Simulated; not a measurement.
BiB2As (ordering on zincblende): G0W0 against its settings

BiB2As, ordered on the zincblende lattice (P-4m2) with 4 atoms a cell, relaxed with r2SCAN; one-shot G0W0 without spin-orbit coupling. The cell comes from a prototype generator: it can be a known phase or a hypothetical one. Spin polarisation is off.

```cif
data_structure
_symmetry_space_group_name_H-M 'P 1'
_symmetry_Int_Tables_number 1
_cell_length_a 3.6144
_cell_length_b 3.6144
_cell_length_c 5.1734
_cell_angle_alpha 90.000
_cell_angle_beta 90.000
_cell_angle_gamma 90.000
_cell_volume 67.58
loop_
_atom_site_label
_atom_site_type_symbol
_atom_site_fract_x
_atom_site_fract_y
_atom_site_fract_z
_atom_site_occupancy
As1 As 0.00000 0.00000 0.00000 1
B1 B 0.00000 0.50000 0.78076 1
Bi1 Bi 0.50000 0.50000 0.50000 1
B2 B 0.50000 0.00000 0.21924 1
```

Gaps are read over the mesh points alone. G0W0 here is at a finite number of bands, screening cutoff and k mesh, not at the basis limit.
```json
{"start": "PBE", "potentials": "PAW", "frequency model": "contour deformation", "mesh": "4×4×4", "empty bands": "153", "screening cutoff (eV)": "100", "Kohn-Sham gap (eV)": "0.35", "G0W0 gap (eV)": "0.72"}
{"start": "PBE", "potentials": "PAW", "frequency model": "contour deformation", "mesh": "4×4×4", "empty bands": "370", "screening cutoff (eV)": "180", "Kohn-Sham gap (eV)": "0.35", "G0W0 gap (eV)": "0.74"}
{"start": "PBE", "potentials": "PAW", "frequency model": "contour deformation", "mesh": "4×4×4", "empty bands": "719", "screening cutoff (eV)": "260", "Kohn-Sham gap (eV)": "0.35", "G0W0 gap (eV)": "0.74"}
{"start": "HSE06", "potentials": "PAW", "frequency model": "contour deformation", "mesh": "4×4×4", "empty bands": "370", "screening cutoff (eV)": "180", "Kohn-Sham gap (eV)": "0.91", "G0W0 gap (eV)": "0.98"}
{"start": "r2SCAN", "potentials": "PAW", "frequency model": "contour deformation", "mesh": "4×4×4", "empty bands": "370", "screening cutoff (eV)": "180", "Kohn-Sham gap (eV)": "0.50", "G0W0 gap (eV)": "0.84"}
{"start": "PBE0", "potentials": "PAW", "frequency model": "contour deformation", "mesh": "4×4×4", "empty bands": "370", "screening cutoff (eV)": "180", "Kohn-Sham gap (eV)": "1.57", "G0W0 gap (eV)": "1.11"}
{"start": "PBE", "potentials": "PAW", "frequency model": "Godby-Needs pole", "mesh": "4×4×4", "empty bands": "370", "screening cutoff (eV)": "180", "Kohn-Sham gap (eV)": "0.35", "G0W0 gap (eV)": "0.80"}
{"start": "PBE", "potentials": "PAW", "frequency model": "contour deformation", "mesh": "6×6×4", "empty bands": "109", "screening cutoff (eV)": "80", "Kohn-Sham gap (eV)": "0.35", "G0W0 gap (eV)": "0.68"}
{"start": "PBE", "potentials": "norm-conserving", "frequency model": "contour deformation", "mesh": "4×4×4", "empty bands": "370", "screening cutoff (eV)": "180", "Kohn-Sham gap (eV)": "0.35", "G0W0 gap (eV)": "0.78"}
```

The quasiparticle gap on this mesh is 0.74 eV (Γ to M), against 0.35 eV from PBE: +0.38 eV. Renormalisation factors Z lie between 0.75 and 0.79.

Raising bands and cutoff together moves the gap by +0.02 eV (100 to 180 eV), then 0.00 eV (180 to 260 eV); the last step is small, which bounds nothing strictly. Starting from HSE06 (0.91 eV against PBE's 0.35 eV) gives 0.98 eV, +0.24 eV from G0W0@PBE at the same screening cutoff. Starting from r2SCAN (0.50 eV against PBE's 0.35 eV) gives 0.84 eV, +0.10 eV from G0W0@PBE at the same screening cutoff. Starting from PBE0 (1.57 eV against PBE's 0.35 eV) gives 1.11 eV, +0.37 eV from G0W0@PBE at the same screening cutoff. The Godby-Needs plasmon pole differs from contour deformation by +0.06 eV. Norm-conserving potentials (wave cutoff 1143 eV against 420 eV) shift the quasiparticle gap by +0.04 eV and the PBE gap by -0.01 eV. On these meshes the dielectric constant comes out too large, which adds an error that these runs don't bound. r2SCAN runs take a wave cutoff of 500 eV.

The program warns that the k mesh is coarse for exact exchange in some of these runs, so their gaps aren't converged.

Timing: 9 timed runs behind this (inputs of 4 atoms) needed 22 to 96 s of wall time each (median 37 s), on one NVIDIA H100 GPU, with 2 threads of AMD EPYC 7R13 (Zen 3). The hosts were shared with other jobs. The program was a development build.
